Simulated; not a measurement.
Rb$_{2}$NaGaF$_{6}$ in space group Fm-3m (No. 225; Rb on 8c, Na on 4b, Ga on 4a, F on 24e) at seven volumes, PBEsol (plane waves, PAW), atoms relaxed at each in a fixed cubic cell. One row is withheld.

```
V (Å³/atom)  P (GPa)  gap on the k-mesh (eV)
-----------  -------  ----------------------
13.497          5.41                    6.68
13.942          3.27                    6.49
14.387             ?                       ?
14.832         -0.01                    6.15
15.277         -1.20                    6.00
15.722         -2.17                    5.87
16.167         -2.99                    5.74
```

Question: Fit the shown pressures and predict the withheld one.

Answer: Third-order Birch–Murnaghan: P = (3/2)B₀(x^(7/2) − x^(5/2))[1 + (3/4)(B′ − 4)(x − 1)] with x = (V₀/V)^(2/3). Least squares on the six rows gives V₀ = 14.834 Å³/atom, B₀ = 44.12 GPa, B′ = 5.57. At V = 14.387, x = 1.0206 and P = 1.47 GPa. The run itself gave 1.46 GPa.

Question: Do the same for the gap.

Answer: A parabola in y = ln(V/V₀) gives E_g = 6.15 + (-5.2)y + (5)y² eV; at y = -0.0306 that is 6.31 eV. The run gave 6.31 eV.

The workflow started from a Materials Project entry (that database holds measured and hypothetical structures alike); the Crystallography Open Database copy checked does not list it. Whether it is the stable phase at ambient conditions was not checked. The cell was relaxed with PBEsol under the symmetry of its start; its stability against distortions is not shown here. Scalar-relativistic: spin–orbit coupling is off unless named, which matters more the heavier the elements.

Potentials: the later of the program's two PAW sets.
